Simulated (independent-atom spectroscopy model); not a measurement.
Simulated: angle-resolved photoelectron peak ratio of a uniform film on a substrate, with effective attenuation lengths from TPP-2M inelastic mean free paths (nominal band gaps) corrected for elastic scattering by the single-scattering albedo, Dirac-Hartree-Slater cross sections, magic-angle geometry in the dipole approximation. Angles are from the surface normal. Film CaF₂ (3.1 g/cm³) on SiC (3.21 g/cm³), photon energy 9251.7 eV, peaks Ca 1s (film) and Si 1s (substrate).

Attenuation lengths: 10.8 nm for the film peak in the film, 14.7 nm for the substrate peak in the film and 11.2 nm in the substrate.

Task: The model is R = R∞·[1 − exp(−d/(L_f cos θ))]/exp(−d/(L_s cos θ)), with L_f and L_s the lengths of the film and substrate peaks in the film, and R∞ = 1.838 the ratio of the two bulk signals. How thick is the film?

| emission angle (°) | film/substrate ratio |
| --- | --- |
| 0 | 3.47 |
| 10 | 3.55 |
| 20 | 3.80 |
| 30 | 4.30 |
| 40 | 5.22 |
| 45 | 5.96 |
| 50 | 7.04 |
| 55 | 8.70 |

Result: d = 14 nm. At normal emission 1 − exp(−d/L_f) = 0.728 and exp(−d/L_s) = 0.385, which gives R ≈ 3.47.
